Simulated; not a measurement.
All numbers below come from DFT PBE, scalar-relativistic, plane waves, PAW. All cells share a 420 eV cutoff and Γ-centred k meshes spaced at most about 0.3 Å⁻¹ (about 0.25 or finer for metals, 2π included). No spin polarisation.

Energies over the elements count from the elements' standard structures at the same level, with no fitted energy shifts.

Temperature and zero-point effects are left out.

The competitors are the elements and 6 reference phases of this chemical system (from databases or known types: Al2Cu, Al3Cu, Al3Cu2, Al4Cu9, AlCu, AlCu3), relaxed at the same level; other known phases may be missing.

**Question.** Find a crystal containing Al and Cu that lies within 0.1 eV/atom of the hull of database phases or under it, and is metallic.

**Answer.** AlCu, space group P-6m2 (No. 187), at -0.129 eV/atom against the elements, with no gap on its mesh. Around Al lie 6 Cu at 2.60 Å and 6 Al at 2.79 Å; Cu has 6 Al at 2.60 Å and 6 Cu at 2.79 Å.

```cif
data_structure
_symmetry_space_group_name_H-M 'P-6m2'
_symmetry_Int_Tables_number 187
_cell_length_a 2.7915
_cell_length_b 2.7915
_cell_length_c 4.0710
_cell_angle_alpha 90.000
_cell_angle_beta 90.000
_cell_angle_gamma 120.000
_cell_volume 27.47
loop_
_atom_site_label
_atom_site_type_symbol
_atom_site_symmetry_multiplicity
_atom_site_Wyckoff_symbol
_atom_site_fract_x
_atom_site_fract_y
_atom_site_fract_z
_atom_site_occupancy
Al1 Al 1 a 0.00000 0.00000 0.00000 1
Cu1 Cu 1 d 0.33333 0.66667 0.50000 1
```

The lowest competing phase:

| phase | space group | source | share of atoms | ΔE_f (eV/atom) |
| --- | --- | --- | --- | --- |
| AlCu | P-1 (No. 2) | Materials Project | 1.0000 | -0.220 |

The candidate lies 91 meV/atom above it. The candidate matches no cell in the subsets of the Crystallography Open Database and the Materials Project at hand. It is metastable at best. Checks: no imaginary mode at Γ (other wave vectors untested). The Crystallography Open Database lists this formula in another space group (No. 12). The answer needn't be unique; the calculation gave this one.
